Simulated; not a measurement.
How the vibrations of Si change with volume

All numbers below come from DFT PBE, scalar-relativistic, plane waves, PAW. Cutoff 420 eV, 10×10×10 k-points (Γ-centred), fixed occupations. No spin polarisation. Phonons by linear response, acoustic sum rule imposed.

Relaxed structure:
```yaml
crystal:
  lattice:
    - [0.00000, 2.73506, 2.73506]
    - [2.73506, 0.00000, 2.73506]
    - [2.73506, 2.73506, 0.00000]
  atoms:
    - { symbol: Si, position: [0.50000, 0.50000, 0.50000] }
    - { symbol: Si, position: [0.75000, 0.75000, 0.75000] }
```

The run warned that the force constants aren't converged on this k mesh, so the frequencies and all that is formed from them are rough.


(1) Give the optical frequencies at Γ without the LO field (cm⁻¹) at the three volumes and the mode Grüneisen parameters.

(2) What pressures hold the two strained cells, and what bulk modulus follows?

(3) How does the gap respond?

(4) And the dielectric constants (a third of the trace)?

## Answers

(1)
```json
{"0.98 V": "513", "V": "503", "1.02 V": "493", "γ": "0.98", "degeneracy": "3"}
```

(2) 1.88 GPa at 0.98 V and -1.68 GPa at 1.02 V, so B = −dP/d ln V ≈ 89 GPa.

(3) It is 0.58, 0.62 and 0.65 eV at 0.98, 1 and 1.02 V: dE_g/d ln V = 1.7 eV.

(4) ε∞: 12.90, 12.98, 13.08; ε0: 12.9, 13.0, 13.1, in order of rising volume.

Wall times, where recorded: PBE single point (2 runs, 2 atoms), 2.2 to 2.9 s each; PBE cell relaxation (2 atoms), 6.4 s; PBE phonon run (3 runs), 61 to 62 s each. They ran on one thread of Arm Neoverse N1. This isn't a like-for-like benchmark. The hosts were shared, so the times are rough. The program was a development build.
